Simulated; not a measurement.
Input:

Input:
```yaml
crystal:
  lattice:
    - [3.0613710057, 1.7674833742, 3.9478823118]
    - [-3.0613710057, 1.7674833742, 3.9478823118]
    - [0.0, -3.5349667484, 3.9478823118]
  atoms:
    - { symbol: B, position: [0.0156753426, 0.0156753426, 0.3246619852] }
    - { symbol: B, position: [0.9843246574, 0.9843246574, 0.6753380148] }
    - { symbol: B, position: [0.3246619852, 0.0156753426, 0.0156753426] }
    - { symbol: B, position: [0.6753380148, 0.9843246574, 0.9843246574] }
    - { symbol: B, position: [0.0156753426, 0.3246619852, 0.0156753426] }
    - { symbol: B, position: [0.9843246574, 0.6753380148, 0.9843246574] }
    - { symbol: B, position: [0.8217975685, 0.2725895352, 0.8217975685] }
    - { symbol: B, position: [0.1782024315, 0.7274104648, 0.1782024315] }
    - { symbol: B, position: [0.8217975685, 0.8217975685, 0.2725895352] }
    - { symbol: B, position: [0.1782024315, 0.1782024315, 0.7274104648] }
    - { symbol: B, position: [0.2725895352, 0.8217975685, 0.8217975685] }
    - { symbol: B, position: [0.7274104648, 0.1782024315, 0.1782024315] }
    - { symbol: As, position: [0.6007974975, 0.6007974975, 0.6007974975] }
    - { symbol: As, position: [0.3992025025, 0.3992025025, 0.3992025025] }
kpoints:
  mp_grid: { grid: [6, 6, 6] }
  band_path:
    path:
      - [[0.0, 0.0, 0.0], [0.5, 0.5, 0.5], [0.6997073174, 0.3002926826, 0.5]]  # Γ-T-H_2
      - [[0.5, -0.3002926826, 0.3002926826], [0.5, 0.0, 0.0], [0.0, 0.0, 0.0], [0.4001463413, -0.4001463413, 0.0]]  # H_0-L-Γ-S_0
      - [[0.5998536587, 0.0, 0.4001463413], [0.5, 0.0, 0.5], [0.0, 0.0, 0.0]]  # S_2-F-Γ
      - [VBM, CBM]
    npoints: 9
basis: { xc_grid: 2 }
hamiltonian:
  xc: pbesol
  pseudopotentials: { kind: paw }
scf:
  n_extra_bands: 28
  convergence: { dr2_threshold: 0.0000000001 }
  occupations: { method: fixed }
checkpoint: { write: static.run }
output:
  forces: true
  stress: true
  eigenvalues: true
  cutoff_correction: 700 eV
  dos:
    e_range: [-15.0, 12.0]
    de: 0.05
    nscf_kmesh: { grid: [9, 9, 9] }
    projected: { site_lists: { cell: [As, B] } }
```

Output (shortened):

```
Pseudopotential: B, paw, valence charge 3
Pseudopotential: As, paw, valence charge 15
Functional definition: PBEsol
Crystal: 14 atoms, lattice volume = 128.170 Å³
Basis set: ecut = 420 eV, 2497 PW (Γ), exchange–correlation on 72×72×72 points (8 copies of the dense FFT grid, shifted against one another)
Bands: 61, of which v1, the nominal top of the filled ones, is band 33 counted from 1 (32 counted from 0)
Symmetry: 12 space group operations
Space group: R-3m (ITA 166), of the structure as read, at distance tolerance 5.0e-5 Å
k-points: 32 of 216
SCF iter   1: F=—  HF=-11460.476720 eV  |F-HF|=—  |Δ(HF+E_count)|=         —  Δρ=5.09e-3  dr2=5.34e-2  ethr=1.77e-3  ⟨swp⟩=5.0  Hψ=6838  notcnv=0  defer=827
preconditioner: auto → Resta (q_TF=auto, 2.443 Å⁻¹)
SCF iter   2: F=—  HF=-11460.461067 eV  |F-HF|=—  |Δ(HF+E_count)|=   1.57e-2  Δρ=2.74e-3  dr2=1.08e-2  ethr=8.08e-5  ⟨swp⟩=2.0  Hψ=2337  notcnv=0  defer=829
SCF iter   3: F=—  HF=-11460.458130 eV  |F-HF|=—  |Δ(HF+E_count)|=   2.94e-3  Δρ=6.46e-4  dr2=5.01e-4  ethr=1.63e-5  ⟨swp⟩=2.2  Hψ=1927  notcnv=0  defer=830
SCF iter   4: F=—  HF=-11460.458007 eV  |F-HF|=—  |Δ(HF+E_count)|=   1.23e-4  Δρ=1.84e-4  dr2=3.74e-5  ethr=7.60e-7  ⟨swp⟩=2.0  Hψ=2342  notcnv=0  defer=817
SCF iter   5: F=—  HF=-11460.457991 eV  |F-HF|=—  |Δ(HF+E_count)|=   1.64e-5  Δρ=4.12e-5  dr2=1.73e-6  ethr=5.66e-8  ⟨swp⟩=2.0  Hψ=2290  notcnv=0  defer=692
SCF iter   6: F=—  HF=-11460.457992 eV  |F-HF|=—  |Δ(HF+E_count)|=   1.27e-6  Δρ=7.11e-6  dr2=9.90e-8  ethr=2.63e-9  ⟨swp⟩=2.0  Hψ=2315  notcnv=0  defer=691
SCF iter   7: F=—  HF=-11460.457992 eV  |F-HF|=—  |Δ(HF+E_count)|=   1.03e-8  Δρ=1.85e-6  dr2=3.37e-9  ethr=1.50e-10  ⟨swp⟩=2.3  Hψ=2061  notcnv=0  defer=691
SCF iter   8: F=—  HF=-11460.457992 eV  |F-HF|=—  |Δ(HF+E_count)|=   3.24e-9  Δρ=3.52e-7  dr2=1.44e-10  ethr=5.11e-12  ⟨swp⟩=2.0  Hψ=2317  notcnv=0  defer=691
SCF iter   9: F=-11460.457992 eV  HF=-11460.457992 eV  |F-HF|=1.82e-12  |Δ(HF+E_count)|=  1.27e-11  Δρ=6.57e-8  dr2=4.64e-12  ethr=1.00e-12  ⟨swp⟩=11.8  Hψ=11409  notcnv=0
SCF 1 converged in 9 iterations: F = -11460.457992 eV  dr2 = 4.64e-12
NSCF: frozen V_eff on 32 k-points
NSCF: frozen V_eff on 32 k-points
NSCF: frozen V_eff on 32 k-points
NSCF: frozen V_eff on 32 k-points
NSCF: frozen V_eff on 24 k-points
NSCF: frozen V_eff on 18 k-points
NSCF: frozen V_eff on 18 k-points
NSCF: frozen V_eff on 9 k-points
NSCF: frozen V_eff on 15 k-points
NSCF: frozen V_eff on 10 k-points
NSCF: frozen V_eff on 10 k-points
NSCF: frozen V_eff on 4 k-points
NSCF: frozen V_eff on 76 k-points
NSCF: frozen V_eff on 85 k-points
SCF converged after 9 iterations
Free energy (F): -11460.457992 eV
Harris-Foulkes:  -11460.457992 eV  (|F-HF|=1.82e-12)
Internal energy: -11460.457992 eV  (E = F + TS)
E sigma→0 (E₀):  -11460.457992 eV
Estimated correction to a cutoff of 700 eV: -0.021138 eV
Fermi energy:    8.414281 eV
--- Per-component energies (eV) ---
  E_band       = -382.660484
  E_kinetic    = 805.452249
  E_local      = -4285.747493  (includes V_loc(G=0)·N_el)
  E_nonlocal   = -1198.506407
  E_hartree    = 2245.996783
  E_xc         = -545.625972
  E_vxc        = -621.551791  (∫ρ·V_xc dr)
  E_paw        = -4494.298370  (= ΣΔE_a)
  E_vpaw       = 425.699337  (= ΣTr[D̂ρ^β])
  E_aug_tail   = -0.000021  (compensation charges beyond the density's cutoff)
  E_ewald      = -3989.838149
  E_core_change = 2.109389  (= ΣΔE_core)
  E_smearing   =  0.000000  (= −TS)
  E_closure    =  0.000000  (closes the sum)
  Σ components = -11460.457992   (vs F -11460.457992, Δ=0.00e0)
  [band-id]    e_kinetic+e_local+e_nonlocal+2·e_hartree+e_vxc+e_vpaw+e_augmentation_tail = -382.660560   (vs E_band -382.660484, Δ=-7.66e-5)
--- Forces (eV/Å), atoms counted from 1 ---
  atom   1  B      0.00000000    -0.00042137     0.00047835
  atom   2  B      0.00000000     0.00042137    -0.00047835
  atom   3  B      0.00036491     0.00021068     0.00047835
  atom   4  B     -0.00036491    -0.00021068    -0.00047835
  atom   5  B     -0.00036491     0.00021068     0.00047835
  atom   6  B      0.00036491    -0.00021068    -0.00047835
  atom   7  B     -0.00070191     0.00040525    -0.00015957
  atom   8  B      0.00070191    -0.00040525     0.00015957
  atom   9  B      0.00000000    -0.00081049    -0.00015957
  atom  10  B      0.00000000     0.00081049     0.00015957
  atom  11  B      0.00070191     0.00040525    -0.00015957
  atom  12  B     -0.00070191    -0.00040525     0.00015957
  atom  13  As     0.00000000     0.00000000     0.00018708
  atom  14  As     0.00000000     0.00000000    -0.00018708
  max |Σ_I F_I| component: 2.46e-17 eV/Å
--- Stress (GPa, compression-positive) ---
       -0.002696       0.000000       0.000000
        0.000000      -0.002696       0.000000
        0.000000       0.000000       0.005829
  P = ⅓ Tr σ = 0.0001 GPa (0.001 kbar)
--- Band table (eV; the first three rows and the last of 32) ---
  k-point 0: bands = ["-26.2940", "-26.2033", "-26.2033", "-26.1529", "-26.1529", "-26.1454", "-26.1077", "-26.1077", "-26.1024", "-26.1024", "-6.3367", "-3.3755", "-1.6097", "-1.6097", "-1.5584", "-0.4607", "1.0290", "1.0290", "2.3105", "2.3105", "2.8738", …
  k-point 1: bands = ["-26.2940", "-26.2033", "-26.2032", "-26.1529", "-26.1528", "-26.1454", "-26.1077", "-26.1075", "-26.1026", "-26.1023", "-6.2304", "-3.6835", "-1.6843", "-1.6137", "-1.3785", "-0.6894", "1.1380", "1.3505", "2.0342", "2.5962", "2.9533", …
  k-point 2: bands = ["-26.2940", "-26.2034", "-26.2032", "-26.1530", "-26.1527", "-26.1454", "-26.1079", "-26.1072", "-26.1028", "-26.1022", "-5.9456", "-4.2937", "-1.8025", "-1.6179", "-1.0973", "-0.9376", "1.2068", "1.4880", "1.9165", "2.7987", "3.4328", …
  k-point 31: bands = ["-26.2940", "-26.2035", "-26.2035", "-26.1528", "-26.1528", "-26.1455", "-26.1071", "-26.1071", "-26.1027", "-26.1027", "-5.6317", "-3.8187", "-2.0772", "-1.9124", "-1.8953", "-1.8953", "0.7089", "0.7089", "3.1034", "3.1034", "3.5016", …
```

Cost: about 80 core-seconds (a rough figure) on shared cores.

The workflow started from a Materials Project entry (that database holds measured and hypothetical structures alike); the Crystallography Open Database copy checked does not list it. Its standing as an ambient phase is unchecked. The PBEsol relaxation kept the symmetry of its start; phonons on a q-mesh show no instability. Spin–orbit coupling is left out wherever it is not named.

Potentials: the later of the program's two PAW sets.

The program is a plane-wave DFT code.
